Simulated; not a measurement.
Computed properties of HfBrN

HfBrN:
```xyz
6
Lattice="3.5621 0.0000 0.0000 0.0000 4.1016 0.0000 0.0000 0.0000 8.7809" Properties=species:S:1:pos:R:3 pbc="T T T"
Hf     1.7811     0.0000     0.8619
Hf     0.0000     2.0508     7.9190
Br     1.7811     2.0508     5.8451
Br     0.0000     0.0000     2.9358
N      1.7811     2.0508     0.3029
N      0.0000     0.0000     8.4779
```

Space group Pmmn (No. 59); conventional cell a = 3.562 Å, b = 4.102 Å, c = 8.781 Å, α = 90.00°, β = 90.00°, γ = 90.00°.

Method: the unnamed program at the r²SCAN+D4 level (PAW). The cell and atoms are relaxed at this level. Other levels are named where they apply.

**Cell and energy**

- Volume per atom: 21.38 Å³
- Density: 7.05 g/cm³
- Formation energy from the elements (no fitted shifts): -1.92 eV/atom

**Electronic structure**

- Band gap = 2.52 eV (smallest direct gap 2.52 eV)
- Valence-band maximum = at Γ
- Conduction-band minimum = on the Γ–Z line, 2 % of the way from Γ (k = 0.000, 0.000, -0.010 in fractions of the reciprocal vectors) (2 equivalent valleys)
- Hole effective mass = 0.34, 0.52, 13 mₑ (principal values)
- Hole effective mass with spin–orbit coupling = 0.34, 0.52, 13 mₑ (principal values)
- HSE06 gap on the r²SCAN+D4 cell = 3.23 eV
- Gap with spin–orbit coupling = 2.54 eV

**Charges**

- Bader charges: Hf +2.42, Br -0.66, N -1.76 e

The workflow started from a Materials Project entry (that database holds measured and hypothetical structures alike); the Crystallography Open Database files this formula in space group No. 59, but the cells were not matched. Whether it is the stable phase at ambient conditions was not checked. The r²SCAN+D4 relaxation kept the symmetry of its start; its stability against distortions is not shown here. No spin polarisation was allowed. The references are the lowest solids computed at this level, not always the standard phases (solids in place of the gases). Scalar-relativistic: spin–orbit coupling is off unless named, which matters more the heavier the elements.

Potentials: the later of the program's two PAW sets.
